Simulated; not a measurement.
One stationary structure of SiRu. Level of theory: r2SCAN (plane waves to 500 eV, PAW, scalar-relativistic).

```xyz
2
Lattice="2.9131 0.0000 0.0000 0.0000 2.9131 0.0000 0.0000 0.0000 2.9131" Properties=species:S:1:pos:R:3 pbc="T T T"
Si     1.4565     1.4565     1.4565
Ru     0.0000     0.0000     0.0000
```

Task: Determine the symmetry and give the standard cell with its independent sites.

Result: Space group Pm-3m (No. 221); a = 2.9131 Å, b = 2.9131 Å, c = 2.9131 Å, α = 90.00°, β = 90.00°, γ = 90.00°

```tsv
atom	site	symmetry	x	y	z
Si	1b	m-3m	0.5000	0.5000	0.5000
Ru	1a	m-3m	0.0000	0.0000	0.0000
```

This is the CsCl type.

Task: Give the shortest distances between elements (the closest pairs, up to four, under 3.6 Å).

Result: Ru–Si 2.52 Å; Si–Si 2.91 Å; Ru–Ru 2.91 Å.

```json
{
  "volume_per_atom": "12.36 Å³",
  "density": "8.68 g/cm³",
  "band_gap": "no gap (metallic)",
  "Density of states at the Fermi level": "about 0.16 states/eV/atom (0.05 eV Fermi–Dirac broadening, 16×16×16 k-mesh)"
}
```

No spin polarisation in the result.

The run could not lose the symmetry of its start; a randomly shaken copy of 4 atoms returns to this structure.

All atoms sit on sites fixed by symmetry, so only the cell could relax.

The first start was generated by placing the elements on the sites of a structure type. Materials Project lists a structure of SiRu in the same space group, Pm-3m (No. 221); the sites were not compared with it, nor with measured phases.
